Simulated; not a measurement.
GaAgSe2:
```
GaAgSe2
1.0
   -2.95800     2.95800     5.55239
    2.95800    -2.95800     5.55239
    2.95800     2.95800    -5.55239
Ag Ga Se
2 2 4
Direct
  0.00000   0.00000   0.00000
  0.75000   0.25000   0.50000
  0.50000   0.50000   0.00000
  0.25000   0.75000   0.50000
  0.37500   0.40011   0.52511
  0.59989   0.12500   0.97489
  0.87500   0.84989   0.47489
  0.15011   0.62500   0.02511
```

Relaxed with PBEsol. Independent-particle spectrum: no excitons, no local fields, no scissors shift; 0.1 eV broadening; ε₁ of the summed bands alone.

Task: Tabulate the dielectric function from plane-wave PAW PBEsol.

Result: 

| E (eV) | ε₁ xx | ε₂ xx | ε₁ zz | ε₂ zz |
|---|---|---|---|---|
| 0.0 | 10.83 | 0.00 | 11.68 | 0.00 |
| 0.3 | 11.21 | 0.07 | 12.24 | 1.73 |
| 0.6 | 11.70 | 1.39 | 10.61 | 2.24 |
| 0.9 | 11.19 | 2.01 | 10.28 | 2.23 |
| 1.2 | 11.15 | 2.35 | 10.36 | 2.36 |
| 1.5 | 11.54 | 2.84 | 10.78 | 2.74 |
| 1.8 | 12.41 | 4.05 | 11.61 | 3.76 |
| 2.1 | 12.49 | 7.37 | 11.89 | 8.06 |
| 2.4 | 8.22 | 9.01 | 6.79 | 7.13 |
| 2.7 | 6.54 | 5.86 | 7.08 | 3.69 |
| 3.0 | 8.05 | 7.57 | 9.04 | 6.24 |
| 3.3 | 5.29 | 5.46 | 8.00 | 6.51 |
| 3.6 | 8.12 | 4.95 | 7.99 | 7.79 |
| 3.9 | 7.67 | 7.75 | 5.79 | 10.40 |
| 4.2 | 7.91 | 8.54 | 3.28 | 8.03 |
| 4.5 | 6.60 | 9.84 | 3.92 | 8.21 |
| 4.8 | 2.75 | 10.49 | 2.63 | 7.64 |
| 5.1 | 3.15 | 9.11 | 3.41 | 6.22 |
| 5.4 | 3.11 | 9.70 | 3.67 | 7.08 |
| 5.7 | 0.67 | 9.55 | 3.47 | 7.33 |
| 6.0 | -0.10 | 8.53 | 3.62 | 8.99 |
| 6.3 | -1.02 | 8.04 | -0.56 | 10.34 |
| 6.6 | -1.22 | 6.78 | -0.71 | 7.48 |
| 6.9 | -0.70 | 6.38 | -0.95 | 6.77 |
| 7.2 | -0.76 | 6.66 | -1.05 | 6.49 |
| 7.5 | -2.07 | 6.48 | -1.43 | 6.10 |
| 7.8 | -2.95 | 5.05 | -2.79 | 5.34 |
| 8.1 | -2.25 | 4.32 | -2.07 | 4.34 |
| 8.4 | -2.58 | 3.85 | -2.58 | 3.78 |
| 8.7 | -2.23 | 3.34 | -1.90 | 3.05 |
| 9.0 | -1.94 | 2.94 | -1.58 | 2.92 |
| 9.3 | -1.88 | 2.65 | -1.49 | 2.87 |
| 9.6 | -1.67 | 2.48 | -1.32 | 2.64 |
| 9.9 | -1.87 | 2.45 | -1.48 | 2.78 |
| 10.2 | -1.74 | 1.93 | -1.50 | 2.42 |
| 10.5 | -1.59 | 1.71 | -1.64 | 2.15 |
| 10.8 | -1.41 | 1.43 | -1.64 | 1.66 |
| 11.1 | -1.26 | 1.41 | -1.32 | 1.43 |
| 11.4 | -1.16 | 1.19 | -1.13 | 1.34 |
| 11.7 | -1.03 | 1.02 | -1.11 | 1.17 |
| 12.0 | -0.86 | 0.97 | -0.96 | 1.07 |

Task: From ε at 0.8 eV (xx: 11.30 + 1.88i), find n, k, the normal reflectivity and the absorption coefficient.

Result: n = 3.37, k = 0.279, R = 30 %, α = 2kE/ħc = 23000 cm⁻¹.

With all bands, ε∞ without local fields is 11.0 (xx = yy), 11.8 (zz).

Space group I-42d (chalcopyrite). Symmetry was held in the PBEsol relaxation. The run is not spin-polarised. Spin–orbit coupling is left out wherever it is not named.

Potentials: the later of the program's two PAW sets.
